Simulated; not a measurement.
SiRu (CsCl type, Pm-3m) at seven volumes, DFT-PBEsol with PAW potentials, scaled uniformly. One row is withheld.

```
V (Å³/atom)  P (GPa)
-----------  -------
11.209         32.61
11.578         19.81
11.948             ?
12.317          0.00
12.687         -7.60
13.056        -14.12
13.426        -19.45
```

Task: Fit the shown pressures and predict the withheld one.

Result: P = (3/2)B₀(x^(7/2) − x^(5/2))[1 + (3/4)(B′ − 4)(x − 1)] with x = (V₀/V)^(2/3). Least squares on the six rows gives V₀ = 12.317 Å³/atom, B₀ = 277 GPa, B′ = 4.72. At V = 11.948, x = 1.0205 and P = 9.05 GPa. The run itself gave 9.06 GPa.

The workflow started from a Materials Project entry (that database holds measured and hypothetical structures alike); the Crystallography Open Database copy checked does not list it. Whether it is the stable phase at ambient conditions was not checked. Symmetry was held in the PBEsol relaxation; whether a distortion lowers the energy is not shown. The run is not spin-polarised.

Potentials: the earlier of the program's two PAW sets. The files were generated under PBE; for other functionals the program regenerates the frozen cores, and for LDA and PBEsol the local potential too.
